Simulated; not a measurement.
# CsCl-type PaRe

The computed numbers are results of PBE, scalar-relativistic (collinear spin) in a plane-wave PAW code at 420 eV, 10×10×10 k-mesh, Gaussian smearing of 0.05 eV. The datasets are the program's generated set soft_2.

```xyz
2
Lattice="3.4615 0.0000 0.0000 0.0000 3.4615 0.0000 0.0000 0.0000 3.4615" Properties=species:S:1:pos:R:3 pbc="T T T"
Pa    0.0000    0.0000    0.0000
Re    1.7308    1.7308    1.7308
```

The start was a prototype's sites filled with these elements, not a measured cell.

Magnetic state: non-magnetic, site spin moments none.

Path: Γ–X–M–Γ–R–X | R–M, with Γ = (0.000, 0.000, 0.000), X = (0.000, 0.500, 0.000), M = (0.500, 0.500, 0.000), R = (0.500, 0.500, 0.500) in reciprocal vectors of the calculation's cell.

Bands as a text map, energy in eV from the Fermi level (dashes), each leg drawn with the same width, + spin up, o spin down, # both:
```
  1.71 |  # #  ####### #### # ## # ################  
  1.50 |## #  #  #     #  #  #    # ## # #  #######  
  1.29 |######    #  ##  ###### ###   # #       #####
  1.07 | ##        ######   # ##   #####    #########
  0.86 |###          #      #######   ##           # 
  0.64 |  ##       #   #  ##    ##    ##          #  
  0.43 |   ##       #   ## #            #       ##   
  0.21 |           ####   #        #    #      ## ###
  0.00 |----##---###---#-------------#---#----##-----
 -0.21 |      ### #  # #              #   ##  #      
 -0.43 |     #   #                #### #    ##       
 -0.64 |##    # ##      #  ####     ### # # ##       
 -0.86 | ###   #    #     # # ##   #   # # #  #      
 -1.07 |   ######       # ##     #      ####         
 -1.29 |        #        # #   #         ##    #     
 -1.50 |         # #            # #                  
 -1.71 |          #      ##                          
 -1.93 |      #   ##    ##                           
 -2.14 |     # ##  #            #   ##     #### #    
 -2.36 |         #  ## ##        # #  #   #    #     
 -2.57 |              #          ##   #         #####
 -2.79 |    #             #          # #      #      
 -3.00 |       ###              #  #    ####     #   
 -3.21 |                                 ##          
 -3.43 |   #  #####              #    #    #         
 -3.64 |     #     #    ####   #  #     #      #  #  
 -3.86 |    #       ####        #      #           ##
 -4.07 |  #  #    #        #                         
        Γ      X      M      Γ      R      XR       M
```

**Question.** By these bands, is it a metal or an insulator, and if it has a gap, where are the band edges on this path?

**Answer.** A metal: bands cross the Fermi level.

For elements this heavy, spin–orbit coupling would shift levels and gaps; it isn't included here.

A run of the calculation behind this (2 atoms in its input, 2 SCF iterations) needed 8.8 s of wall time on 2 threads (processor not recorded). The program was a development build.
